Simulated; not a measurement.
Nb (bcc (W type)), relaxed with PBE (plane waves, PAW): a = 3.3089 Å, b = 3.3089 Å, c = 3.3089 Å, α = 90.00°, β = 90.00°, γ = 90.00°.

- B₀ by P(V) fit (GPa): 168

**Question.** The same phase is relaxed and computed with PBEsol in the same code. What are the cell and these values now?

**Answer.** a = b = c = 3.2700 Å, α = β = γ = 90.00°.

- B₀ by P(V) fit (GPa) = 181

All cells were relaxed under the symmetry of their starts (and spin orders); stability against distortions was not tested throughout. Named crystals with no word on spin ran without spin polarisation. Spin–orbit coupling is left out wherever it is not named.

Potentials: the earlier of the program's two PAW sets. The files were generated under PBE; for other functionals the program regenerates the frozen cores, and for LDA and PBEsol the local potential too.

The program is a plane-wave DFT code.
